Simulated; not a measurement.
Input file for the program:

Input:
```yaml
crystal:
  lattice:
    - [-4.3990730672, 4.3990730672, 4.3990730672]
    - [4.3990730672, -4.3990730672, 4.3990730672]
    - [4.3990730672, 4.3990730672, -4.3990730672]
  atoms:
    - { symbol: Si, position: [0.5, 0.75, 0.25] }
    - { symbol: Si, position: [0.25, 0.5, 0.75] }
    - { symbol: Si, position: [0.5, 0.25, 0.75] }
    - { symbol: Si, position: [0.75, 0.5, 0.25] }
    - { symbol: Si, position: [0.75, 0.25, 0.5] }
    - { symbol: Si, position: [0.25, 0.75, 0.5] }
    - { symbol: O, position: [0.6871834062, 0.3962155923, 0.0] }
    - { symbol: O, position: [0.6037844077, 0.6037844077, 0.2909678139] }
    - { symbol: O, position: [0.3962155923, 0.6871834062, 0.0] }
    - { symbol: O, position: [0.3128165938, 0.3128165938, 0.7090321861] }
    - { symbol: O, position: [0.0, 0.6871834062, 0.3962155923] }
    - { symbol: O, position: [0.2909678139, 0.6037844077, 0.6037844077] }
    - { symbol: O, position: [0.0, 0.3962155923, 0.6871834062] }
    - { symbol: O, position: [0.7090321861, 0.3128165938, 0.3128165938] }
    - { symbol: O, position: [0.3962155923, 0.0, 0.6871834062] }
    - { symbol: O, position: [0.6037844077, 0.2909678139, 0.6037844077] }
    - { symbol: O, position: [0.6871834062, 0.0, 0.3962155923] }
    - { symbol: O, position: [0.3128165938, 0.7090321861, 0.3128165938] }
kpoints:
  mp_grid: { grid: [5, 5, 5] }
  band_path:
    path:
      - [[0.0, 0.0, 0.0], [0.5, -0.5, 0.5], [0.0, 0.0, 0.5], [0.0, 0.0, 0.0], [0.25, 0.25, 0.25], [0.5, -0.5, 0.5]]  # Γ-H-N-Γ-P-H
      - [[0.25, 0.25, 0.25], [0.0, 0.0, 0.5]]  # P-N
      - [VBM, CBM]
    npoints: 10
basis: { xc_grid: 2 }
hamiltonian:
  xc: pbesol
  pseudopotentials: { paw: { folder: ./paw }, kind: paw }
scf:
  n_extra_bands: 36
  convergence: { dr2_threshold: 0.0000000001 }
  occupations: { method: fixed }
checkpoint: { write: static.run }
output:
  forces: true
  stress: true
  eigenvalues: true
  cutoff_correction: 700 eV
  dos:
    e_range: [-15.0, 12.0]
    de: 0.05
    nscf_kmesh: { grid: [7, 7, 7] }
    projected: { site_lists: { cell: [O, Si] } }
```

Output (shortened):

```
Pseudopotential: Si, paw, valence charge 4
Pseudopotential: O, paw, valence charge 6
Functional definition: PBEsol
Crystal: 18 atoms, lattice volume = 340.521 Å³
Basis set: ecut = 420 eV, 6699 PW (Γ), exchange–correlation on 108×108×108 points (8 copies of the dense FFT grid, shifted against one another)
Bands: 84, of which v1, the nominal top of the filled ones, is band 48 counted from 1 (47 counted from 0)
Symmetry: 24 space group operations
Space group: I-43m (ITA 217), of the structure as read, at distance tolerance 7.0e-5 Å
k-points: 10 of 125 (time reversal used)
SCF iter   1: F=—  HF=-10489.037495 eV  |F-HF|=—  |Δ(HF+E_count)|=         —  Δρ=1.02e-1  dr2=3.26e1  ethr=3.10e-3  ⟨swp⟩=4.3  Hψ=3294  notcnv=0  defer=336
preconditioner: auto → Resta (q_TF=auto, 2.209 Å⁻¹)
SCF iter   2: F=—  HF=-10480.034124 eV  |F-HF|=—  |Δ(HF+E_count)|=    9.00e0  Δρ=3.86e-2  dr2=1.90e0  ethr=3.10e-3  ⟨swp⟩=4.0  Hψ=1896  notcnv=0  defer=332
SCF iter   3: F=—  HF=-10479.740777 eV  |F-HF|=—  |Δ(HF+E_count)|=   2.93e-1  Δρ=1.67e-2  dr2=5.57e-1  ethr=1.98e-3  ⟨swp⟩=3.0  Hψ=961  notcnv=0  defer=336
SCF iter   4: F=—  HF=-10479.712375 eV  |F-HF|=—  |Δ(HF+E_count)|=   2.84e-2  Δρ=7.19e-3  dr2=1.03e-1  ethr=5.81e-4  ⟨swp⟩=2.0  Hψ=562  notcnv=0  defer=337
SCF iter   5: F=—  HF=-10479.708421 eV  |F-HF|=—  |Δ(HF+E_count)|=   3.95e-3  Δρ=1.51e-3  dr2=5.17e-3  ethr=1.08e-4  ⟨swp⟩=2.0  Hψ=562  notcnv=0  defer=337
SCF iter   6: F=—  HF=-10479.708032 eV  |F-HF|=—  |Δ(HF+E_count)|=   3.89e-4  Δρ=1.70e-4  dr2=7.15e-5  ethr=5.38e-6  ⟨swp⟩=3.7  Hψ=1263  notcnv=0  defer=337
SCF iter   7: F=—  HF=-10479.707903 eV  |F-HF|=—  |Δ(HF+E_count)|=   1.29e-4  Δρ=1.44e-5  dr2=6.34e-7  ethr=7.45e-8  ⟨swp⟩=2.1  Hψ=891  notcnv=0  defer=337
SCF iter   8: F=—  HF=-10479.707792 eV  |F-HF|=—  |Δ(HF+E_count)|=   1.11e-4  Δρ=1.79e-6  dr2=2.15e-8  ethr=6.60e-10  ⟨swp⟩=2.0  Hψ=1074  notcnv=0  defer=332
SCF iter  10: F=-10479.707792 eV  HF=-10479.707792 eV  |F-HF|=3.46e-11  |Δ(HF+E_count)|=   1.92e-9  Δρ=8.09e-8  dr2=1.92e-11  ethr=1.00e-12  ⟨swp⟩=19.6  Hψ=7354  notcnv=0
SCF 1 converged in 10 iterations: F = -10479.707792 eV  dr2 = 1.92e-11
NSCF: frozen V_eff on 16 k-points
NSCF: frozen V_eff on 16 k-points
NSCF: frozen V_eff on 16 k-points
NSCF: frozen V_eff on 11 k-points
NSCF: frozen V_eff on 5 k-points
NSCF: frozen V_eff on 4 k-points
NSCF: frozen V_eff on 2 k-points
NSCF: frozen V_eff on 2 k-points
NSCF: frozen V_eff on 73 k-points
NSCF: frozen V_eff on 20 k-points
SCF converged after 10 iterations
Free energy (F): -10479.707792 eV
Harris-Foulkes:  -10479.707792 eV  (|F-HF|=3.46e-11)
Internal energy: -10479.707792 eV  (E = F + TS)
E sigma→0 (E₀):  -10479.707792 eV
Estimated correction to a cutoff of 700 eV: -0.061175 eV
Fermi energy:    -1.025709 eV
--- Per-component energies (eV) ---
  E_band       = -744.860351
  E_kinetic    = 2323.375193
  E_local      = -9398.034272  (includes V_loc(G=0)·N_el)
  E_nonlocal   = 765.432303
  E_hartree    = 3746.913088
  E_xc         = -1189.107009
  E_vxc        = -1382.089626  (∫ρ·V_xc dr)
  E_paw        = -4884.480081  (= ΣΔE_a)
  E_vpaw       = -547.380025  (= ΣTr[D̂ρ^β])
  E_aug_tail   = 0.010067  (compensation charges beyond the density's cutoff)
  E_ewald      = -1844.429900
  E_core_change = 0.612819  (= ΣΔE_core)
  E_smearing   =  0.000000  (= −TS)
  E_closure    = 0.000000  (closes the sum)
  Σ components = -10479.707792   (vs F -10479.707792, Δ=0.00e0)
  [band-id]    e_kinetic+e_local+e_nonlocal+2·e_hartree+e_vxc+e_vpaw+e_augmentation_tail = -744.860184   (vs E_band -744.860351, Δ=1.67e-4)
--- Forces (eV/Å), atoms counted from 1 ---
  atom   1  Si     0.00000000     0.00000000     0.00000000
  atom   2  Si     0.00000000     0.00000000     0.00000000
  atom   3  Si     0.00000000     0.00000000     0.00000000
  atom   4  Si     0.00000000     0.00000000     0.00000000
  atom   5  Si     0.00000000     0.00000000     0.00000000
  atom   6  Si     0.00000000     0.00000000     0.00000000
  atom   7  O     -0.00094225     0.00094225     0.00019567
  atom   8  O      0.00094225     0.00094225    -0.00019567
  atom   9  O      0.00094225    -0.00094225     0.00019567
  atom  10  O     -0.00094225    -0.00094225    -0.00019567
  atom  11  O      0.00019567    -0.00094225     0.00094225
  atom  12  O     -0.00019567     0.00094225     0.00094225
  atom  13  O      0.00019567     0.00094225    -0.00094225
  atom  14  O     -0.00019567    -0.00094225    -0.00094225
  atom  15  O      0.00094225     0.00019567    -0.00094225
  atom  16  O      0.00094225    -0.00019567     0.00094225
  atom  17  O     -0.00094225     0.00019567     0.00094225
  atom  18  O     -0.00094225    -0.00019567    -0.00094225
  max |Σ_I F_I| component: 9.43e-18 eV/Å
--- Stress (GPa, compression-positive) ---
       -0.005058       0.000000       0.000000
        0.000000      -0.005058       0.000000
        0.000000       0.000000      -0.005058
  P = ⅓ Tr σ = -0.0051 GPa (-0.051 kbar)
--- Band table (eV; the first three rows and the last of 10) ---
  k-point 0: bands = ["-20.1645", "-19.2378", "-19.2378", "-19.2378", "-18.7934", "-18.7934", "-18.1057", "-18.1057", "-18.1057", "-18.0941", "-18.0941", "-18.0941", "-9.2323", "-9.2323", "-8.3484", "-8.3484", "-8.3484", "-6.3787", "-6.3787", "-6.3787", …
  k-point 1: bands = ["-20.1131", "-19.4118", "-19.2526", "-19.2399", "-18.7670", "-18.6568", "-18.1102", "-18.1093", "-18.1069", "-18.0982", "-18.0964", "-18.0913", "-9.4789", "-9.2738", "-8.3786", "-8.3136", "-7.9872", "-6.4623", "-6.4464", "-6.4188", …
  k-point 2: bands = ["-19.9752", "-19.6735", "-19.2740", "-19.2433", "-18.7255", "-18.5072", "-18.1270", "-18.1202", "-18.1105", "-18.0972", "-18.0942", "-18.0886", "-9.7328", "-9.3340", "-8.4252", "-8.2653", "-7.4536", "-6.6898", "-6.5015", "-6.4373", …
  k-point 9: bands = ["-19.8254", "-19.7291", "-19.2490", "-19.2490", "-19.1775", "-18.1698", "-18.1296", "-18.1023", "-18.1023", "-18.1016", "-18.0810", "-18.0810", "-10.3564", "-8.6092", "-8.5090", "-8.5090", "-6.9276", "-6.7076", "-6.3925", "-6.3925", …
```

Cost: around 3.0 core-minutes (rough) on shared cores.

The workflow started from a Materials Project entry (that database holds measured and hypothetical structures alike); the Crystallography Open Database copy checked does not list it. It is not the phase usual at ambient conditions (space group No. 92, 152, 154). The cell was relaxed with PBEsol under the symmetry of its start; whether a distortion lowers the energy is not shown.

Potentials: the earlier of the program's two PAW sets. The files were generated under PBE; for other functionals the program regenerates the frozen cores, and for LDA and PBEsol the local potential too.

The program is a plane-wave DFT code.
